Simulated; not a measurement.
Input:

Input:
```yaml
crystal:
  lattice:
    - [1.339503457, -4.6930070447, 0.0]
    - [1.339503457, 4.6930070447, 0.0]
    - [0.0, 0.0, 4.0087159929]
  atoms:
    - { symbol: Al, position: [0.6543678597, 0.3456321403, 0.25] }
    - { symbol: Ni, position: [0.9204289073, 0.0795710927, 0.25] }
    - { symbol: Al, position: [0.3456321403, 0.6543678597, 0.75] }
    - { symbol: Ni, position: [0.0795710927, 0.9204289073, 0.75] }
kpoints:
  mp_grid: { grid: [16, 16, 10] }
basis: { xc_grid: 2 }
hamiltonian:
  xc: pbe
  pseudopotentials: { kind: paw }
scf:
  occupations: { method: gaussian, width: 0.1 }
relax:
  f_tol: 0.01
  max_steps: 60
  cell: { stress_tol: 0.015 }
output: { eigenvalues: true }
```

Output (shortened):

```
Pseudopotential: Al, paw, valence charge 3
Pseudopotential: Ni, paw, valence charge 18
Functional definition: PBE
Crystal: 4 atoms, lattice volume = 50.400 Å³
Basis set: ecut = 420 eV, 987 PW (Γ), exchange–correlation on 72×72×54 points (8 copies of the dense FFT grid, shifted against one another)
Bands: 26, of which v1, the nominal top of the filled ones, is band 21 counted from 1 (20 counted from 0)
Symmetry: 8 space group operations
Space group: Cmcm (ITA 63), of the structure as read, at distance tolerance 3.7e-5 Å
k-points: 438 of 2560
SCF iter   1: F=—  HF=-12756.410179 eV  |F-HF|=—  |Δ(HF+E_count)|=         —  Δρ=4.70e-3  dr2=2.11e-3  ethr=1.77e-3  ⟨swp⟩=5.4  Hψ=49395  notcnv=0
preconditioner: auto → Kerker (q_TF=auto, 2.647 Å⁻¹)
SCF iter   2: F=—  HF=-12756.409821 eV  |F-HF|=—  |Δ(HF+E_count)|=   3.59e-4  Δρ=2.09e-3  dr2=5.18e-4  ethr=5.03e-6  ⟨swp⟩=2.0  Hψ=19021  notcnv=0
SCF iter   3: F=—  HF=-12756.409931 eV  |F-HF|=—  |Δ(HF+E_count)|=   1.10e-4  Δρ=4.27e-4  dr2=5.32e-5  ethr=1.23e-6  ⟨swp⟩=2.6  Hψ=18473  notcnv=0
SCF iter   4: F=—  HF=-12756.409903 eV  |F-HF|=—  |Δ(HF+E_count)|=   2.74e-5  Δρ=1.47e-4  dr2=7.25e-6  ethr=1.27e-7  ⟨swp⟩=2.5  Hψ=17683  notcnv=0
SCF iter   5: F=—  HF=-12756.409905 eV  |F-HF|=—  |Δ(HF+E_count)|=   1.18e-6  Δρ=5.85e-5  dr2=1.75e-6  ethr=1.73e-8  ⟨swp⟩=2.5  Hψ=17883  notcnv=0
SCF iter   6: F=-12756.409904 eV  HF=-12756.409904 eV  |F-HF|=3.49e-8  |Δ(HF+E_count)|=   2.05e-7  Δρ=8.22e-6  dr2=3.86e-8  ethr=2.38e-10  ⟨swp⟩=4.7  Hψ=48463  notcnv=0
SCF 1 converged in 6 iterations: F = -12756.409904 eV  dr2 = 3.86e-8
relax step   1: F+E_penalty+E_count = -12756.40990437 eV  Δ(F+E_penalty+E_count) = +0.000e0 eV  max|allowed force component| = 7.809e-3 eV/Å  Δτ_max = 0.0000 Å  P = -0.003 GPa  Ω = 50.400 Å³  (6 SCF iters, dr2 threshold 1.00e-7 eV, accepted)
Crystal: 4 atoms, lattice volume = 50.393 Å³
iter 1 solved again at ethr=6.66e-9 eV; its pass at ethr=3.10e-3 eV (dr2=2.80e-6 eV) is discarded
SCF iter   1: F=—  HF=-12756.409958 eV  |F-HF|=—  |Δ(HF+E_count)|=         —  Δρ=9.41e-5  dr2=2.69e-6  ethr=6.66e-9  ⟨swp⟩=2.0  Hψ=53501  notcnv=0
preconditioner: auto → Kerker (q_TF=auto, 2.647 Å⁻¹)
SCF iter   2: F=—  HF=-12756.409924 eV  |F-HF|=—  |Δ(HF+E_count)|=   3.48e-5  Δρ=3.99e-5  dr2=5.92e-7  ethr=6.40e-9  ⟨swp⟩=1.0  Hψ=11388  notcnv=0
SCF iter   3: F=—  HF=-12756.409924 eV  |F-HF|=—  |Δ(HF+E_count)|=   6.73e-8  Δρ=1.39e-5  dr2=9.78e-8  ethr=1.41e-9  ⟨swp⟩=1.0  Hψ=11667  notcnv=0
iter 4 did not close the SCF: its close was put off for the readings that it lacked (scf_convergence_deferred on its scf_iter line)
SCF iter   4: F=-12756.409923 eV  HF=-12756.409923 eV  |F-HF|=2.59e-9  |Δ(HF+E_count)|=   1.09e-8  Δρ=4.40e-6  dr2=6.36e-9  ethr=2.33e-10  ⟨swp⟩=2.3  Hψ=15355  notcnv=0
iter 5 did not close the SCF: its close was put off for the readings that it lacked (scf_convergence_deferred on its scf_iter line)
SCF iter   5: F=-12756.409923 eV  HF=-12756.409923 eV  |F-HF|=6.37e-11  |Δ(HF+E_count)|=   1.12e-9  Δρ=8.34e-7  dr2=1.68e-10  ethr=1.52e-11  ⟨swp⟩=2.6  Hψ=18515  notcnv=0
SCF iter   6: F=-12756.409923 eV  HF=-12756.409923 eV  |F-HF|=3.64e-12  |Δ(HF+E_count)|=  2.91e-11  Δρ=2.21e-7  dr2=2.29e-11  ethr=1.00e-12  ⟨swp⟩=2.0  Hψ=34044  notcnv=0
SCF 2 converged in 6 iterations: F = -12756.409923 eV  dr2 = 2.29e-11
relax step   2: F+E_penalty+E_count = -12756.40992349 eV  Δ(F+E_penalty+E_count) = -1.912e-5 eV  max|allowed force component| = 4.724e-3 eV/Å  Δτ_max = 0.0008 Å  P = +0.006 GPa  Ω = 50.393 Å³  energy of the carried Pulay correction = +2.650e-6 eV  (6 SCF …
Crystal: 4 atoms, lattice volume = 50.391 Å³
iter 1 solved again at ethr=9.69e-9 eV; its pass at ethr=3.10e-3 eV (dr2=4.07e-6 eV) is discarded
SCF iter   1: F=—  HF=-12756.409965 eV  |F-HF|=—  |Δ(HF+E_count)|=         —  Δρ=1.07e-4  dr2=4.23e-6  ethr=9.69e-9  ⟨swp⟩=2.1  Hψ=53477  notcnv=0
preconditioner: auto → Kerker (q_TF=auto, 2.647 Å⁻¹)
SCF iter   2: F=—  HF=-12756.409931 eV  |F-HF|=—  |Δ(HF+E_count)|=   3.42e-5  Δρ=4.65e-5  dr2=1.15e-6  ethr=9.69e-9  ⟨swp⟩=1.0  Hψ=11388  notcnv=0
SCF iter   3: F=—  HF=-12756.409931 eV  |F-HF|=—  |Δ(HF+E_count)|=   1.50e-7  Δρ=1.65e-5  dr2=1.87e-7  ethr=2.74e-9  ⟨swp⟩=1.6  Hψ=14098  notcnv=0
SCF iter   4: F=—  HF=-12756.409931 eV  |F-HF|=—  |Δ(HF+E_count)|=   2.65e-8  Δρ=4.97e-6  dr2=9.64e-9  ethr=4.46e-10  ⟨swp⟩=2.1  Hψ=15830  notcnv=0
iter 5 did not close the SCF: its close was put off for the readings that it lacked (scf_convergence_deferred on its scf_iter line)
SCF iter   5: F=-12756.409931 eV  HF=-12756.409931 eV  |F-HF|=1.67e-10  |Δ(HF+E_count)|=   2.11e-9  Δρ=1.05e-6  dr2=3.71e-10  ethr=2.29e-11  ⟨swp⟩=2.2  Hψ=16493  notcnv=0
SCF iter   6: F=-12756.409931 eV  HF=-12756.409931 eV  |F-HF|=3.82e-11  |Δ(HF+E_count)|=  7.09e-11  Δρ=3.51e-7  dr2=6.93e-11  ethr=1.00e-12  ⟨swp⟩=2.2  Hψ=41664  notcnv=0
SCF 3 converged in 6 iterations: F = -12756.409931 eV  dr2 = 6.93e-11
relax step   3: F+E_penalty+E_count = -12756.40993104 eV  Δ(F+E_penalty+E_count) = -7.541e-6 eV  max|allowed force component| = 3.946e-4 eV/Å  Δτ_max = 0.0010 Å  P = +0.001 GPa  Ω = 50.391 Å³  energy of the carried Pulay correction = +3.401e-6 eV  (6 SCF …
Crystal: 4 atoms, lattice volume = 50.391 Å³
iter 1 solved again at ethr=2.15e-7 eV; its pass at ethr=3.10e-3 eV (dr2=9.03e-5 eV) is discarded
SCF iter   1: F=—  HF=-12756.409959 eV  |F-HF|=—  |Δ(HF+E_count)|=         —  Δρ=1.11e-6  dr2=3.41e-10  ethr=2.15e-7  ⟨swp⟩=3.0  Hψ=75774  notcnv=0
preconditioner: auto → Kerker (q_TF=auto, 2.647 Å⁻¹)
SCF iter   2: F=—  HF=-12756.409927 eV  |F-HF|=—  |Δ(HF+E_count)|=   3.24e-5  Δρ=6.63e-7  dr2=1.54e-10  ethr=1.00e-12  ⟨swp⟩=3.5  Hψ=30281  notcnv=0
SCF iter   3: F=—  HF=-12756.409927 eV  |F-HF|=—  |Δ(HF+E_count)|=  2.18e-11  Δρ=4.12e-7  dr2=6.66e-11  ethr=1.00e-12  ⟨swp⟩=1.0  Hψ=11388  notcnv=0
SCF iter   4: F=—  HF=-12756.409927 eV  |F-HF|=—  |Δ(HF+E_count)|=  9.09e-12  Δρ=7.92e-8  dr2=3.69e-12  ethr=1.00e-12  ⟨swp⟩=1.0  Hψ=11388  notcnv=0
iter 5 did not close the SCF: its close was put off for the readings that it lacked (scf_convergence_deferred on its scf_iter line)
SCF iter   5: F=-12756.409927 eV  HF=-12756.409927 eV  |F-HF|=3.64e-12  |Δ(HF+E_count)|=  1.82e-12  Δρ=4.80e-8  dr2=7.72e-13  ethr=1.00e-12  ⟨swp⟩=1.0  Hψ=11388  notcnv=0
iter 6 did not close the SCF: its close was put off for the readings that it lacked (scf_convergence_deferred on its scf_iter line)
SCF iter   6: F=-12756.409927 eV  HF=-12756.409927 eV  |F-HF|=0.00e0  |Δ(HF+E_count)|=    0.00e0  Δρ=2.45e-8  dr2=1.99e-13  ethr=1.00e-12  ⟨swp⟩=1.0  Hψ=11388  notcnv=0
iter 7 did not close the SCF: its close was put off for the readings that it lacked (scf_convergence_deferred on its scf_iter line)
SCF iter   7: F=-12756.409927 eV  HF=-12756.409927 eV  |F-HF|=3.64e-12  |Δ(HF+E_count)|=  3.64e-12  Δρ=8.19e-9  dr2=2.68e-14  ethr=1.00e-12  ⟨swp⟩=1.0  Hψ=11388  notcnv=0
iter 8 did not close the SCF: its close was put off for the readings that it lacked (scf_convergence_deferred on its scf_iter line)
SCF iter   8: F=-12756.409927 eV  HF=-12756.409927 eV  |F-HF|=0.00e0  |Δ(HF+E_count)|=  7.28e-12  Δρ=3.71e-9  dr2=5.79e-15  ethr=1.00e-12  ⟨swp⟩=1.0  Hψ=11388  notcnv=0
SCF iter   9: F=-12756.409927 eV  HF=-12756.409927 eV  |F-HF|=0.00e0  |Δ(HF+E_count)|=  3.64e-12  Δρ=2.32e-9  dr2=2.00e-15  ethr=1.00e-12  ⟨swp⟩=2.1  Hψ=32507  notcnv=0
SCF 4 converged in 9 iterations: F = -12756.409927 eV  dr2 = 2.00e-15
relax step   4: F+E_penalty+E_count = -12756.40992709 eV  Δ(F+E_penalty+E_count) = +3.948e-6 eV  max|allowed force component| = 3.940e-4 eV/Å  Δτ_max = 0.0000 Å  P = +0.001 GPa  Ω = 50.391 Å³  stress off target by 9.30e-3 GPa  SCF on the basis re-selected at …
basis re-selected at this cell: Δ(F+E_penalty+E_count) = +3.948e-6 eV, ΔP =  0.000 GPa vs the last step
the relaxation is at rest under the 8 symmetry operations that the run kept from its start: a minimum is not shown …
SCF converged after 9 iterations
Stability not checked: this state was not tested for a lower state beside it, because too few of the mixer's solves of this state at the end of the SCF gave a …
Free energy (F): -12756.409927 eV
Harris-Foulkes:  -12756.409927 eV  (|F-HF|=0.00e0)
Internal energy: -12756.400290 eV  (E = F + TS)
E sigma→0 (E₀):  -12756.405108 eV
Entropy (-TS):   -0.009637 eV (-2.409 meV/atom)
Fermi energy:    13.019567 eV
--- Per-component energies (eV) ---
  E_band       = -704.337995
  E_kinetic    = 618.970811
  E_local      = -9505.566954  (includes V_loc(G=0)·N_el)
  E_nonlocal   = 1293.262700
  E_hartree    = 4117.425287
  E_xc         = -251.538354
  E_vxc        = -279.901091  (∫ρ·V_xc dr)
  E_paw        = -4198.412163  (= ΣΔE_a)
  E_vpaw       = -1065.955060  (= ΣTr[D̂ρ^β])
  E_aug_tail   = 0.001023  (compensation charges beyond the density's cutoff)
  E_ewald      = -4830.542641
  E_smearing   = -0.009637  (= −TS)
  E_closure    =  0.000000  (closes the sum)
  Σ components = -12756.409927   (vs F -12756.409927, Δ=0.00e0)
  [band-id]    e_kinetic+e_local+e_nonlocal+2·e_hartree+e_vxc+e_vpaw+e_augmentation_tail = -704.337997   (vs E_band -704.337995, Δ=-1.61e-6)
--- Forces (eV/Å), atoms counted from 1 ---
  atom   1  Al     0.00000000    -0.00039399     0.00000000
  atom   2  Ni     0.00000000    -0.00015363     0.00000000
  atom   3  Al     0.00000000     0.00039399     0.00000000
  atom   4  Ni     0.00000000     0.00015363     0.00000000
  max |Σ_I F_I| component: 0.0 eV/Å
--- Stress (GPa, compression-positive) ---
        0.009302       0.000000       0.000000
        0.000000      -0.000796       0.000000
        0.000000       0.000000      -0.006473
  P = ⅓ Tr σ = 0.0007 GPa (0.007 kbar)
--- Band table (eV; the first three rows and the last of 438) ---
  k-point 0: bands = ["-90.1457", "-90.1349", "-50.5909", "-50.5673", "-50.5335", "-50.5219", "-50.5119", "-50.5021", "2.3026", "7.3907", "8.6081", "9.9622", "9.9747", "10.1771", "10.9375", "11.3665", "11.4110", "11.6405", "11.7753", "11.9556", "12.0155", …
  k-point 1: bands = ["-90.1455", "-90.1352", "-50.5908", "-50.5683", "-50.5329", "-50.5217", "-50.5116", "-50.5024", "2.3975", "7.3623", "8.6565", "9.5698", "10.0322", "10.1914", "10.8446", "11.3462", "11.3954", "11.6125", "11.7984", "11.9701", "12.0979", …
  k-point 2: bands = ["-90.1447", "-90.1359", "-50.5902", "-50.5712", "-50.5310", "-50.5214", "-50.5109", "-50.5031", "2.6807", "7.1230", "8.7910", "8.9934", "10.0652", "10.2307", "10.7557", "11.2892", "11.3634", "11.5466", "11.8524", "11.9934", "11.9982", …
  k-point 437: bands = ["-90.1403", "-90.1403", "-50.5837", "-50.5837", "-50.5235", "-50.5235", "-50.5070", "-50.5070", "5.7681", "5.7681", "6.6544", "6.6544", "10.3923", "10.3923", "10.5807", "10.5807", "11.3990", "11.3990", "11.9321", "11.9321", "11.9586", …
--- Relaxed structure (3 steps of the walk, 3 accepted, 1 SCFs on fresh bases) ---
  F+E_penalty+E_count = -12756.40992709 eV   max|allowed force component| = 3.940e-4 eV/Å   (the final SCF, on the basis selected at the relaxed cell)
  cell:  # Å, volume = 50.3910 Å³
    - [1.3389948941455259, -4.6940475894930325, 0.0]
    - [1.3389948941455259, 4.6940475894930325, 0.0]
    - [0.0, 0.0, 4.0086351611184385]
  atoms:
    - { symbol: Al, position: [0.6545571501260785, 0.34544284987392154, 0.24999999999999997] }
    - { symbol: Ni, position: [0.9205363047254842, 0.07946369527451574, 0.24999999999999997] }
    - { symbol: Al, position: [0.34544284987392154, 0.6545571501260785, 0.7499999999999998] }
    - { symbol: Ni, position: [0.07946369527451574, 0.9205363047254842, 0.7499999999999998] }
```

Cost: roughly 2.0 core-minutes on shared cores.

The start of the workflow was typed in or built on a structure type; neither database checked (COD, Materials Project) lists it. It is not the phase usual at ambient conditions (space group No. 221). Symmetry was held in the PBE relaxation; whether a distortion lowers the energy is not shown. No spin polarisation was allowed.

Potentials: the later of the program's two PAW sets.

The program is a plane-wave DFT code.
